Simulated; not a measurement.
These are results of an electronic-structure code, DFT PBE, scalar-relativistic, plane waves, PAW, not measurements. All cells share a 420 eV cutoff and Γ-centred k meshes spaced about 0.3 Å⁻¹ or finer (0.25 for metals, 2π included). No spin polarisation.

A search for MgCl4 relaxed 28 candidates briefly (structure types from databases with the species swapped, cells proposed by chemical analogy and random cells on Wyckoff sites, of up to 10 atoms) and refined the best few, then tested the leader with random kicks.

Energies over the elements count from the elements' standard structures at the same level (Cl₂ as a molecule), with no fitted energy shifts.

Task: Which structure came out lowest?

Result: Space group P1 (No. 1), triclinic, a = 3.743 Å, b = 6.314 Å, c = 13.899 Å, α = 88.9°, β = 88.2°, γ = 89.9°. Mg on its first site has 6 Cl at 2.51–2.54 Å; Mg on its second site has 6 Cl at 2.51–2.55 Å; Cl on its first site is surrounded by 3 Mg at 2.51–2.54 Å; Cl on its second site has 3 Mg at 2.52–2.55 Å; Cl on its third site is surrounded by 3 Mg at 2.51–2.54 Å; 5 more sites not described. It came from a cell proposed by chemical analogy (R-3m), after a further fall when its atoms were moved at random. Its energy over the elements is −1.156 eV/atom, and it has a gap of 2.37 eV on the mesh. Its phonons weren't computed. With its atoms moved at random it came back.

```
CELL_PARAMETERS angstrom
3.74266 0.00000 0.00000
0.01133 6.31390 0.00000
0.43777 0.26345 13.88963
ATOMIC_POSITIONS crystal
Mg 0.53483 0.61199 0.00090
Mg 0.03525 0.11096 0.00069
Cl 0.04643 0.78192 0.90270
Cl 0.54681 0.28216 0.90199
Cl 0.52376 0.94161 0.09918
Cl 0.02333 0.44017 0.09864
Cl 0.03132 0.43760 0.42857
Cl 0.72814 0.15219 0.66219
Cl 0.13673 0.72430 0.36705
Cl 0.89338 0.01711 0.53809
```

It is the lowest that this search found, not a proven ground state; larger cells weren't tried, and a mixture of other phases may lie lower. No dispersion correction is applied, so the spacing and binding between layers, chains or molecules are poorly described. Kohn–Sham gaps at this level usually fall short of measured ones. The runs of the search kept here took about 250 CPU minutes on AMD EPYC 9R45 96-Core Processor (Zen 5), a shared host. Some types were kept out of the candidates beforehand, so the set may lack a known form.
